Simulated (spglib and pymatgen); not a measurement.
```cif
data_CsF3Pb
_chemical_formula_sum 'Cs1 Pb1 F3'
_space_group_name_H-M_alt 'Pm-3m'
_space_group_IT_number 221
_space_group_name_Hall '-P 4 2 3'
_cell_length_a 4.83141
_cell_length_b 4.83141
_cell_length_c 4.83141
_cell_angle_alpha 90.000
_cell_angle_beta 90.000
_cell_angle_gamma 90.000
loop_
_atom_site_label
_atom_site_type_symbol
_atom_site_symmetry_multiplicity
_atom_site_Wyckoff_symbol
_atom_site_fract_x
_atom_site_fract_y
_atom_site_fract_z
_atom_site_occupancy
Cs1 Cs 1 b 0.50000 0.50000 0.50000 1
Pb1 Pb 1 a 0.00000 0.00000 0.00000 1
F1 F 3 d 0.00000 0.00000 0.50000 1
```

Q: Describe the stacking of atomic layers parallel to (211) and the surface mesh of an ideal cut.

A: Surface mesh 6.833 Å × 8.368 Å, angle 90.0°, area 57.18 Å². The stacking repeats (up to a lateral shift) every 1.972 Å. Layers (atoms within 0.1 Å grouped), per mesh:

| layer | height (Å) | atoms | formal charge | gap to next (Å) |
|---|---|---|---|---|
| 1 | 0.00 | F2 | -2 | 0.99 |
| 2 | 0.99 | Cs F Pb | +2 | 0.99 |

With formal charges Cs +1, Pb +2, F -1: every repeat unit of whole layers carries a dipole, Tasker type III (polar); the ideal cut needs charge compensation.

Structure: Materials Project mp-5811, relaxed with DFT. By spglib and pymatgen, symprec 0.01 Å.
